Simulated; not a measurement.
Input and command of a calculation (plane waves; scalar-relativistic PAW potentials unless the input names others):

```yaml
crystal:
  lattice:
    - [8.036979, -0.151617, 0.228219]
    - [-0.167404, 7.588659, -0.039906]
    - [0.238084, -0.038697, 7.425576]
  atoms:
    - { symbol: Mg, position: [0.4076654022, 0.8093126319, 0.809001036] }
    - { symbol: Mg, position: [0.3744248704, 0.6271498592, 0.2591114325] }
    - { symbol: Mg, position: [0.0236887513, 0.0762465934, 0.0707715511] }
    - { symbol: Mg, position: [0.1161261139, 0.3527397105, 0.5358436046] }
    - { symbol: Mg, position: [0.8004215523, 0.5765895455, 0.0937125718] }
    - { symbol: Mg, position: [0.6982455538, 0.2079599551, 0.4485134234] }
    - { symbol: Cl, position: [0.9110703653, 0.8200501305, 0.9230929225] }
    - { symbol: Cl, position: [0.3070957159, 0.9111575191, 0.1038858676] }
    - { symbol: Cl, position: [0.6526110925, 0.7199639564, 0.3369793289] }
    - { symbol: Cl, position: [0.8351535926, 0.4308220038, 0.6216274673] }
    - { symbol: Cl, position: [0.2392027099, 0.6876565661, 0.5805758267] }
    - { symbol: Cl, position: [0.4068470075, 0.3191786365, 0.3908153384] }
    - { symbol: Cl, position: [0.1741300103, 0.2222143208, 0.8235999965] }
    - { symbol: Cl, position: [0.7521052376, 0.2493212773, 0.1140789619] }
    - { symbol: Cl, position: [0.0856595842, 0.5012588607, 0.2135290871] }
    - { symbol: Cl, position: [0.510539382, 0.5529431981, 0.9465850934] }
    - { symbol: Cl, position: [0.5940679521, 0.0285296469, 0.694531209] }
    - { symbol: Cl, position: [0.9903890498, 0.0687341251, 0.4011633216] }
basis:
  ecutwfc: 420
  ecutrho_ratio: 1
kpoints:
  mp_grid: { grid: [3, 3, 3] }
hamiltonian:
  xc: pbe
scf:
  occupations: { method: gaussian, width: 0.02 }
  max_iter: 75
output:
  forces: true
  eigenvalues: true
  stress: true
```

```bash
dft run input.yaml --threads 2 --pin off --max-ram 5120MiB --backend cpu --events-out ev --progress --plain --runs-dir out
```

Abridged log:
```
Basis set: ecut = 420 eV, 8851 PW (Γ), exchange–correlation on 80×80×80 points (8 copies of the dense FFT grid, shifted against one another)
Bands: 90, of which v1, the nominal top of the filled ones, is band 72 counted from 1 (71 counted from 0)
Symmetry: 1 space group operations
k-points: 14 of 27 (time reversal used)
SCF iter   1: F=—  HF=-24530.652477 eV  |F-HF|=—  |Δ(HF+E_count)|=         —  Δρ=2.30e-3  dr2=1.56e-2  ethr=1.77e-3  ⟨swp⟩=8.1  Hψ=5834  notcnv=0  defer=48
SCF iter   2: F=—  HF=-24530.655904 eV  |F-HF|=—  |Δ(HF+E_count)|=   3.43e-3  Δρ=1.06e-3  dr2=2.00e-3  ethr=1.08e-5  ⟨swp⟩=2.1  Hψ=2211  notcnv=0  defer=170
SCF iter   3: F=—  HF=-24530.659814 eV  |F-HF|=—  |Δ(HF+E_count)|=   3.91e-3  Δρ=3.85e-4  dr2=2.96e-4  ethr=1.39e-6  ⟨swp⟩=2.0  Hψ=1844  notcnv=0  defer=72
automatic band count: iteration 3 solves 83 bands in place of 90: the levels show a gap, and the empty bands left out lie too high to hold charge; the band table lists the bands solved (type scf.n_extra_bands for more)
SCF iter   4: F=—  HF=-24530.660576 eV  |F-HF|=—  |Δ(HF+E_count)|=   7.62e-4  Δρ=4.74e-5  dr2=9.57e-6  ethr=2.05e-7  ⟨swp⟩=2.0  Hψ=1762  notcnv=0  defer=72
SCF iter   5: F=—  HF=-24530.659550 eV  |F-HF|=—  |Δ(HF+E_count)|=   1.03e-3  Δρ=3.33e-5  dr2=1.94e-6  ethr=6.64e-9  ⟨swp⟩=4.0  Hψ=3372  notcnv=0  defer=72
SCF iter   6: F=—  HF=-24530.659559 eV  |F-HF|=—  |Δ(HF+E_count)|=   8.98e-6  Δρ=7.15e-6  dr2=1.47e-7  ethr=1.34e-9  ⟨swp⟩=2.0  Hψ=2098  notcnv=0  defer=72
SCF iter   7: F=-24530.659560 eV  HF=-24530.659560 eV  |F-HF|=1.70e-9  |Δ(HF+E_count)|=   4.11e-7  Δρ=1.67e-6  dr2=1.33e-8  ethr=6.94e-11  ⟨swp⟩=11.1  Hψ=4872  notcnv=0
SCF 1 converged in 7 iterations: F = -24530.659560 eV  dr2 = 1.33e-8
SCF converged after 7 iterations
Free energy (F): -24530.659560 eV
Harris-Foulkes:  -24530.659560 eV  (|F-HF|=1.70e-9)
Internal energy: -24530.659560 eV  (E = F + TS)
E sigma→0 (E₀):  -24530.659560 eV
Fermi energy:    3.588494 eV
--- Forces (eV/Å), atoms counted from 1 ---
  atom   1  Mg     0.06647513    -0.04125017     0.01086849
  atom   2  Mg    -0.00030108     0.02967018     0.03268187
  atom   3  Mg    -0.05601552     0.01563769    -0.02537891
  atom   4  Mg     0.01862983     0.04845034     0.10236483
  atom   5  Mg     0.00239001    -0.03537670    -0.08075452
  atom   6  Mg    -0.02579950    -0.04917510    -0.03825206
  atom   7  Cl    -0.04805013    -0.04994324    -0.04008995
  atom   8  Cl     0.03423238     0.10011194     0.02743043
  atom   9  Cl    -0.03627933     0.09308183    -0.00610568
  atom  10  Cl     0.01242905     0.02399689     0.04118028
  atom  11  Cl     0.02370754     0.00467144    -0.00764429
  atom  12  Cl     0.00483865    -0.06146446     0.00110730
  atom  13  Cl    -0.02928763     0.01450376    -0.06824934
  atom  14  Cl     0.00465493     0.00019863     0.00675572
  atom  15  Cl     0.02882279    -0.00363491     0.01132164
  atom  16  Cl    -0.02465556    -0.05304634    -0.01829739
  atom  17  Cl    -0.02064540    -0.01062472     0.01815410
  atom  18  Cl     0.04465843    -0.02780586     0.03273197
--- Stress (GPa, compression-positive) ---
        3.208746       0.019827       0.153285
        0.019827       3.276048       0.084522
        0.153284       0.084522       3.004763
  P = ⅓ Tr σ = 3.1632 GPa (31.632 kbar)
```

What should be changed?

The fault is a density cutoff too low for products of the waves, which reach up to 4 times the waves' cutoff (basis.ecutrho_ratio: not typed → 1, the first being the value of the sound run). Setting it back cures it. The log, from which this was withheld above, says: «Warning: basis.ecutrho_ratio = 1 (ecutrho = 420 eV) is below the records' recommended 1680 eV» «settings of this run that can trade accuracy for cost: basis.ecutrho_ratio < 4. Do not mix this run's numbers with those of runs without the same settings; the input reference describes each key» The run converged all the same, with an energy at zero smearing 116 meV/atom below the reference's, pressure 3.16 GPa, largest force 0.115 eV/Å, gap on the mesh 4.46 eV, so convergence alone doesn't show that an input is right. A reference run from the same start on usual settings converged with pressure 0.00 GPa, largest force 0.049 eV/Å, gap on the mesh 4.49 eV.

It took 22 s on 2 threads of Arm Neoverse V2, with other jobs on the host, peak memory 0.83 GiB.